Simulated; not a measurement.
**From formation energies to a reaction energy: MgCdSe**

Theory: DFT PBE, scalar-relativistic, plane waves, PAW. Settings: cutoff 420 eV, Γ-centred meshes spaced at most about 0.3 Å⁻¹ (2π included), Gaussian smearing. No spin polarisation.

Formation energies are uncorrected and refer to the elements' standard structures at the same level.

These are static total energies at zero pressure. The reference form of Se is held partly by dispersion forces, which this level lacks.

A trial structure of MgCdSe (reached from: random cell; relaxed: space group P4/mmm (No. 123), a = 3.711 Å, c = 6.451 Å) has a formation energy of -0.471 eV/atom. At its composition the lowest mixture among the elements and 15 reference phases computed alike (others may be missing) consists of these:

| phase | source | ΔE_f (eV/atom) |
| --- | --- | --- |
| Cd (solid) | element | -0.006 |
| MgSe (P6_3mc) | Materials Project | -1.261 |

The lowest database cell of Cd (-0.006) lies slightly below the reference, hence the non-zero entry.

Question: Write the balanced decomposition and find its energy per atom, per formula unit and per mole of formula units.

Answer: Balancing Mg, Cd and Se gives MgCdSe → Cd + MgSe. The left side holds 3 atoms, and the products take 1/3 (Cd) and 2/3 (MgSe) of them. The mixture therefore lies at 1/3 × (-0.006) + 2/3 × (-1.261) = -0.843 eV/atom. The reaction energy is -0.843 − (-0.471) = -0.372 eV/atom. Times 3 atoms that is -1.116 eV per MgCdSe, and times 96.485 it is -108 kJ per mole of MgCdSe. Decomposition is downhill, so the trial structure is unstable against this mixture.
